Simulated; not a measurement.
PbF4 in space group I4/mmm (No. 139; Pb on 2a, F on 4e, F on 4c) at seven volumes, r²SCAN+D4 in a plane-wave PAW code, shape and atoms relaxed at each. One row is withheld.

```
V (Å³/atom)  P (GPa)
-----------  -------
13.114          4.23
13.546             ?
13.978          1.07
14.411          0.01
14.843         -0.76
15.275         -1.29
15.708         -1.65
```

**Question.** Fit the shown pressures and predict the withheld one.

**Answer.** Third-order Birch–Murnaghan: P = (3/2)B₀(x^(7/2) − x^(5/2))[1 + (3/4)(B′ − 4)(x − 1)] with x = (V₀/V)^(2/3). Least squares on the six rows gives V₀ = 14.419 Å³/atom, B₀ = 29.40 GPa, B′ = 9.24. At V = 13.546, x = 1.0425 and P = 2.43 GPa. The run itself gave 2.45 GPa.

The workflow started from a Materials Project entry (that database holds measured and hypothetical structures alike); the Crystallography Open Database files this formula in space group No. 139, but the cells were not matched. Whether it is the stable phase at ambient conditions was not checked. The r²SCAN+D4 relaxation kept the symmetry of its start; whether a distortion lowers the energy is not shown. Spin–orbit coupling is left out wherever it is not named.

Potentials: the later of the program's two PAW sets.
